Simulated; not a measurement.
The relaxed structure here is a generated cell of BN: the first start was made by placing the elements on the sites of a structure type, and the end was not matched to a known phase here, so it may be hypothetical. Known forms of BN include space group No. 186, 194, 216.

A relaxed structure of BN. All values below come from PBE (plane waves to 420 eV, PAW, scalar-relativistic).

```cif
data_B4N4
_chemical_formula_sum 'B4 N4'
_space_group_name_H-M_alt 'P 1'
_space_group_IT_number 1
_cell_length_a 3.58796
_cell_length_b 3.58796
_cell_length_c 4.37863
_cell_angle_alpha 90.000
_cell_angle_beta 90.000
_cell_angle_gamma 90.000
loop_
_space_group_symop_operation_xyz
  'x, y, z'
loop_
_atom_site_label
_atom_site_type_symbol
_atom_site_fract_x
_atom_site_fract_y
_atom_site_fract_z
_atom_site_occupancy
B1 B 0.00000 0.00000 0.00000 1
B2 B 0.00000 0.00000 0.50000 1
B3 B 0.50000 0.50000 0.75000 1
B4 B 0.50000 0.50000 0.25000 1
N1 N 0.72709 0.27291 0.00000 1
N2 N 0.72709 0.72709 0.50000 1
N3 N 0.27291 0.72709 0.00000 1
N4 N 0.27291 0.27291 0.50000 1
```

**Question.** Determine the symmetry and give the standard cell with its independent sites.

**Answer.** Space group P4₂/mcm (No. 132); a = 3.588 Å, b = 3.588 Å, c = 4.379 Å, α = 90.00°, β = 90.00°, γ = 90.00°

```csv
atom,site,symmetry,x,y,z
B,2a,m.mm,0.0000,0.0000,0.0000
B,2d,-42m,0.5000,0.5000,0.2500
N,4j,m.2m,0.2729,0.2729,0.5000
```

**Question.** Give the shortest distances between elements (the closest pairs, up to four, under 3.6 Å).

**Answer.** B–N 1.38 Å; B–B 2.19 Å; N–N 2.30 Å.

| Quantity | Value |
|---|---|
| Volume per atom | 7.05 Å³ |
| Density | 2.92 g/cm³ |
| Band gap | zero (metallic) |
| Density of states at the Fermi level | about 0.12 states/eV/atom (0.05 eV Fermi–Dirac broadening, 13×13×11 k-mesh) |

No spin polarisation in the result.

The run could not lose the symmetry of its start, so the end can be a saddle point.

It was reached from a disturbed copy of a P4₂/mmc (No. 131) cell, against which it lies -0.69 eV/atom.
